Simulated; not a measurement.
**Is this AlW stable against decomposition?**

The calculation used DFT PBE, scalar-relativistic, plane waves, PAW. All cells share a 420 eV cutoff and Γ-centred k meshes spaced at most about 0.3 Å⁻¹ (about 0.25 or finer for metals, 2π included). No spin polarisation.

The zero of energy is the elements' standard structures at the same level; no fitted shifts are applied.

All energies are static (0 K, no zero-point motion). These runs have no spin–orbit coupling, which can matter for W.

The competitors are the elements and 4 reference phases of this chemical system (from databases or known types: Al12W, Al2W, Al4W, Al5W), relaxed at the same level; other known phases may be missing.

The candidate was reached from: close-packed layers stacked AB, repeated with a shift to C.

```cif
data_structure
_symmetry_space_group_name_H-M 'R-3m:H'
_symmetry_Int_Tables_number 166
_cell_length_a 2.8338
_cell_length_b 2.8338
_cell_length_c 13.5973
_cell_angle_alpha 90.000
_cell_angle_beta 90.000
_cell_angle_gamma 120.000
_cell_volume 94.57
loop_
_atom_site_label
_atom_site_type_symbol
_atom_site_symmetry_multiplicity
_atom_site_Wyckoff_symbol
_atom_site_fract_x
_atom_site_fract_y
_atom_site_fract_z
_atom_site_occupancy
Al1 Al 3 a 0.00000 0.00000 0.00000 1
W1 W 3 b 0.66667 0.33333 0.83333 1
```

Question: Where does it stand against these competitors?

Answer: Not stable. Its formation energy is 0.095 eV/atom. The lowest competing mixture at this composition is this:

```json
{"phase": "W", "space group": "-", "source": "element", "share of atoms": "0.4000", "ΔE_f (eV/atom)": "0.000"}
{"phase": "Al5W", "space group": "P6_322 (No. 182)", "source": "Materials Project", "share of atoms": "0.6000", "ΔE_f (eV/atom)": "-0.154"}
```

The mixture lies at -0.092 eV/atom, and the candidate lies 187 meV/atom above it (188 meV/atom from unrounded values). The candidate matches no cell in the subsets of the Crystallography Open Database and the Materials Project at hand. It is metastable at best. Whether it is a true minimum wasn't tested by phonons. It has the CuPt (L1_1) type.
